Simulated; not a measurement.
MgO:
```xyz
2
Lattice="0.0000 2.1038 2.1038 2.1038 0.0000 2.1038 2.1038 2.1038 0.0000" Properties=species:S:1:pos:R:3 pbc="T T T"
Mg     0.0000     0.0000     0.0000
O      2.1038     2.1038     2.1038
```

This is the r²SCAN-relaxed structure.

**Question.** All from plane-wave PAW r²SCAN, unless another level is named. Predict the electronic dielectric constant ε∞ (DFPT).

**Answer.** 3.00.

**Question.** Give the Born charges (a third of the trace).

**Answer.** Mg +1.98, O -1.98 e.

**Question.** Next, the static dielectric constant ε0 (ions relaxed, cell fixed)?

**Answer.** 9.76.

**Question.** Next, the Bader charges?

**Answer.** Mg +1.74, O -1.74 e.

Space group Fm-3m (rock salt). Symmetry was held in the r²SCAN relaxation; phonons on a q-mesh show no instability.

Potentials: the earlier of the program's two PAW sets. The files were generated under PBE; for other functionals the program regenerates the frozen cores, and for LDA and PBEsol the local potential too.
